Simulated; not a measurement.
SrHfN$_{2}$:
```xyz
4
Lattice="1.6697 0.9640 5.8933 -1.6697 0.9640 5.8933 0.0000 -1.9280 5.8933" Properties=species:S:1:pos:R:3 pbc="T T T"
Sr     0.0000     0.0000     0.0000
Hf     0.0000     0.0000     8.8400
N      0.0000     0.0000     4.1182
N      0.0000     0.0000    13.5617
```

This is the HSE06-relaxed structure.

Q: All from plane-wave PAW HSE06, unless another level is named. Estimate the Bader charges.

A: Sr +1.41, Hf +2.42, N -1.92 e.

Space group R-3m. The first step of the workflow began from a Materials Project structure, measured or hypothetical; the Crystallography Open Database copy checked does not list it. Its standing as an ambient phase is unchecked. The cell was relaxed with HSE06 under the symmetry of its start; its stability against distortions is not shown here. The run is not spin-polarised. Spin–orbit coupling is left out wherever it is not named.

Potentials: the later of the program's two PAW sets.
